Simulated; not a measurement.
Consider the following.

PbS:
```cif
data_PbS
_chemical_formula_sum 'S1 Pb1'
_space_group_name_H-M_alt 'P 1'
_space_group_IT_number 1
_cell_length_a 4.66803
_cell_length_b 4.66803
_cell_length_c 4.66803
_cell_angle_alpha 60.000
_cell_angle_beta 60.000
_cell_angle_gamma 60.000
loop_
_space_group_symop_operation_xyz
  'x, y, z'
loop_
_atom_site_label
_atom_site_type_symbol
_atom_site_fract_x
_atom_site_fract_y
_atom_site_fract_z
_atom_site_occupancy
S1 S 0.25000 0.25000 0.25000 1
Pb1 Pb 0.00000 0.00000 0.00000 1
```

This is the r²SCAN-relaxed structure.

Question: All from r²SCAN in a plane-wave PAW code, unless another level is named. Predict the Bader charges.

Answer: S -1.03, Pb +1.03 e.

Space group F-43m (zinc blende). The start of the workflow was typed in or built on a structure type; neither database checked (COD, Materials Project) lists it. It is not the phase usual at ambient conditions (space group No. 225). The r²SCAN relaxation kept the symmetry of its start. At this level the phase is mechanically unstable. Spin–orbit coupling is left out wherever it is not named.

Potentials: the later of the program's two PAW sets.
